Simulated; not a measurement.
Input file for the unnamed code:

Unnamed-code input:
```yaml
crystal:
  lattice:
    - [0.0, 1.890182091, 1.890182091]
    - [1.890182091, 0.0, 1.890182091]
    - [1.890182091, 1.890182091, 0.0]
  atoms:
    - { symbol: Zn, position: [0.0, 0.0, 0.0] }
kpoints:
  mp_grid: { grid: [18, 18, 18] }
  band_path:
    path:
      - [[0.0, 0.0, 0.0], [0.5, 0.0, 0.5], [0.625, 0.25, 0.625]]  # Γ-X-U
      - [[0.375, 0.375, 0.75], [0.0, 0.0, 0.0], [0.5, 0.5, 0.5], [0.5, 0.25, 0.75], [0.5, 0.0, 0.5]]  # K-Γ-L-W-X
    npoints: 18
basis: { xc_grid: 2 }
hamiltonian:
  xc: lda
  pseudopotentials: { kind: paw }
scf:
  n_extra_bands: 8
  convergence: { dr2_threshold: 0.0000000001 }
  occupations: { method: gaussian, width: 0.1 }
checkpoint: { write: metal.run }
output:
  forces: true
  stress: true
  eigenvalues: true
  cutoff_correction: 700 eV
  dos:
    e_range: [-15.0, 12.0]
    de: 0.05
    nscf_kmesh: { grid: [28, 28, 28] }
    projected: { site_lists: { cell: [Zn] } }
```

Output (shortened):

```
Pseudopotentials: kind: paw
Pseudopotential: Zn, paw, valence charge 12
Functional definition: SPW92
Crystal: 1 atoms, lattice volume = 13.506 Å³
Basis set: ecut = 420 eV, 259 PW (Γ), exchange–correlation on 36×36×36 points (8 copies of the dense FFT grid, shifted against one another)
Bands: 14, of which v1, the nominal top of the filled ones, is band 6 counted from 1 (5 counted from 0)
Symmetry: 48 space group operations
Space group: Fm-3m (ITA 225), of the structure as read, at distance tolerance 2.4e-5 Å
k-points: 195 of 5832
PAW frozen core: Zn, regenerated for the run's functional, and the local potential with it
Initial wavefunctions: pseudopotential atomic-orbital guess
Eigensolver: davidson
Functional: x = slater, c = lda
SCF iter   1: F=—  HF=-3246.228516 eV  |F-HF|=—  |Δ(HF+E_count)|=         —  Δρ=5.72e-3  dr2=1.49e-3  ethr=1.77e-3  ⟨swp⟩=4.8  Hψ=15677  notcnv=0  defer=88
all-band conjugate gradients solve this SCF's bands
preconditioner: auto → none
SCF iter   2: F=—  HF=-3246.228320 eV  |F-HF|=—  |Δ(HF+E_count)|=   1.96e-4  Δρ=1.82e-3  dr2=3.95e-4  ethr=1.25e-5  ⟨swp⟩=2.3  Hψ=5479  notcnv=0  defer=112
SCF iter   3: F=—  HF=-3246.228166 eV  |F-HF|=—  |Δ(HF+E_count)|=   1.54e-4  Δρ=1.42e-3  dr2=9.19e-5  ethr=3.29e-6  ⟨swp⟩=2.1  Hψ=3281  notcnv=0  defer=112
SCF iter   4: F=—  HF=-3246.228162 eV  |F-HF|=—  |Δ(HF+E_count)|=   3.95e-6  Δρ=3.20e-4  dr2=4.59e-6  ethr=7.66e-7  ⟨swp⟩=1.0  Hψ=2164  notcnv=0  defer=112
SCF iter   5: F=—  HF=-3246.228163 eV  |F-HF|=—  |Δ(HF+E_count)|=   5.68e-7  Δρ=4.19e-5  dr2=7.69e-8  ethr=3.83e-8  ⟨swp⟩=1.6  Hψ=2550  notcnv=0  defer=112
SCF iter   6: F=—  HF=-3246.228163 eV  |F-HF|=—  |Δ(HF+E_count)|=   1.59e-7  Δρ=2.77e-6  dr2=3.43e-10  ethr=6.41e-10  ⟨swp⟩=2.1  Hψ=2924  notcnv=0  defer=112
SCF iter   7: F=-3246.228163 eV  HF=-3246.228163 eV  |F-HF|=1.50e-11  |Δ(HF+E_count)|=  8.19e-12  Δρ=2.94e-7  dr2=5.53e-12  ethr=1.00e-12  ⟨swp⟩=7.5  Hψ=11208  notcnv=0
SCF 1 converged in 7 iterations: F = -3246.228163 eV  dr2 = 5.53e-12
NSCF: frozen V_eff on 110 k-points
NSCF: frozen V_eff on 624 k-points
SCF converged after 7 iterations
Free energy (F): -3246.228163 eV
Harris-Foulkes:  -3246.228163 eV  (|F-HF|=1.50e-11)
Internal energy: -3246.226420 eV  (E = F + TS)
E sigma→0 (E₀):  -3246.227292 eV
Entropy (-TS):   -0.001743 eV (-1.743 meV/atom)
Estimated correction to a cutoff of 700 eV: -0.001624 eV
Fermi energy:    12.414980 eV
--- Per-component energies (eV) ---
  E_band       = 62.479754
  E_kinetic    = 132.659824
  E_local      = -1456.871380  (includes V_loc(G=0)·N_el)
  E_nonlocal   = 612.847259
  E_hartree    = 610.460263
  E_xc         = -136.915665
  E_vxc        = -55.238245  (∫ρ·V_xc dr)
  E_paw        = -1752.553427  (= ΣΔE_a)
  E_vpaw       = -391.837965  (= ΣTr[D̂ρ^β])
  E_aug_tail   = -0.000372  (compensation charges beyond the density's cutoff)
  E_ewald      = -1257.410064
  E_core_change = 1.557141  (= ΣΔE_core)
  E_smearing   = -0.001743  (= −TS)
  E_closure    = 0.000000  (closes the sum)
  Σ components = -3246.228163   (vs F -3246.228163, Δ=0.00e0)
  [band-id]    e_kinetic+e_local+e_nonlocal+2·e_hartree+e_vxc+e_vpaw+e_augmentation_tail = 62.479647   (vs E_band 62.479754, Δ=-1.06e-4)
--- Forces (eV/Å), atoms counted from 1 ---
  atom   1  Zn     0.00000000     0.00000000     0.00000000
  max |Σ_I F_I| component: 0.0 eV/Å
--- Stress (GPa, compression-positive) ---
        0.000142       0.000000       0.000000
        0.000000       0.000142       0.000000
        0.000000       0.000000       0.000142
  P = ⅓ Tr σ = 0.0001 GPa (0.001 kbar)
  The stress holds the Pulay correction. Without it, at fixed plane waves, as pw.x and ABINIT print it: P = -0.0540 GPa
  The stress includes an estimate of the error left by incomplete SCF convergence (largest component 0.0001 GPa).
--- Band table (eV; the first three rows and the last of 195) ---
  k-point 0: bands = ["1.1439", "4.4846", "4.4846", "4.4846", "4.9626", "4.9626", "31.9356", "32.1468", "32.1468", "32.1468", "34.7131", "34.7131", "34.7131", "39.4527"]
  k-point 1: bands = ["1.2450", "4.4742", "4.4979", "4.4979", "4.9585", "4.9585", "30.1034", "31.7865", "31.7865", "31.9749", "35.2367", "35.2367", "36.4365", "39.5140"]
  k-point 2: bands = ["1.5441", "4.4493", "4.5323", "4.5323", "4.9509", "4.9509", "27.2481", "31.1169", "31.1169", "31.9008", "36.4008", "36.4008", "37.6507", "39.4289"]
  k-point 194: bands = ["4.0160", "4.2125", "4.4796", "4.9982", "5.4024", "14.1296", "15.5203", "15.9265", "17.0192", "34.2749", "35.2041", "37.4263", "40.4910", "53.3578"]
  band table: 14 of 14 bands, residual norms ≤ 1.0e-3 eV
```

Cost: around 8 core-seconds (rough) on shared cores.

The first step of the workflow began from a Materials Project structure, measured or hypothetical; the Crystallography Open Database copy checked does not list it. It is not the phase usual at ambient conditions (space group No. 194). Symmetry was held in the LDA relaxation; whether a distortion lowers the energy is not shown.

Potentials: the later of the program's two PAW sets.

The unnamed code is a plane-wave DFT program.
